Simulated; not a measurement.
RbAlF4 in space group P4/mmm (No. 123; Rb on 1a, Al on 1d, F on 2h, F on 2e) at seven volumes, DFT-PBE with PAW potentials, shape and atoms relaxed at each. One row is withheld.

```csv
V (Å³/atom),P (GPa),gap on the k-mesh (eV)
13.448,6.28,7.38
13.891,3.77,7.20
14.335,1.72,7.03
14.778,0.01,6.86
15.221,-1.44,6.69
15.665,-2.62,6.52
16.108,?,?
```

Question: Fit the shown pressures and predict the withheld one.

Answer: P = (3/2)B₀(x^(7/2) − x^(5/2))[1 + (3/4)(B′ − 4)(x − 1)] with x = (V₀/V)^(2/3). Least squares on the six rows gives V₀ = 14.777 Å³/atom, B₀ = 52.2 GPa, B′ = 5.15. At V = 16.108, x = 0.9441 and P = -3.61 GPa. The run itself gave -3.60 GPa.

Question: Do the same for the gap.

Answer: A parabola in y = ln(V/V₀) gives E_g = 6.86 + (-5.7)y + (-2)y² eV; at y = 0.0862 that is 6.36 eV. The run gave 6.35 eV.

The workflow started from a Materials Project entry (that database holds measured and hypothetical structures alike); the Crystallography Open Database files this formula in space group No. 123, but the cells were not matched. Its standing as an ambient phase is unchecked. Symmetry was held in the PBE relaxation; its stability against distortions is not shown here. Scalar-relativistic: spin–orbit coupling is off unless named, which matters more the heavier the elements.

Potentials: the later of the program's two PAW sets.
